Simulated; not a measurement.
Si3N4 (Fd-3m), relaxed with PBEsol (plane waves, PAW): a = b = c = 7.743 Å, α = β = γ = 90.00°.

```
Quantity              Value
--------------------  -----
gap (eV)               3.29
ΔH_f (eV/atom)        -1.13
B₀ by P(V) fit (GPa)    308
```

Question: The same phase is relaxed and computed with PBE in the same code. What are the cell and these values now?

Answer: a = b = c = 7.789 Å, α = β = γ = 90.00°.

* **gap (eV)**: 3.34
* **ΔH_f (eV/atom)**: -0.91
* **B₀ by P(V) fit (GPa)**: 293

All cells were relaxed under the symmetry of their starts (and spin orders); stability against distortions was not tested throughout.

Potentials: the earlier of the program's two PAW sets. The files were generated under PBE; for other functionals the program regenerates the frozen cores, and for LDA and PBEsol the local potential too.

The program is a plane-wave DFT code.

Formation energies count from the lowest solids of the elements computed at the same level, not from gases.
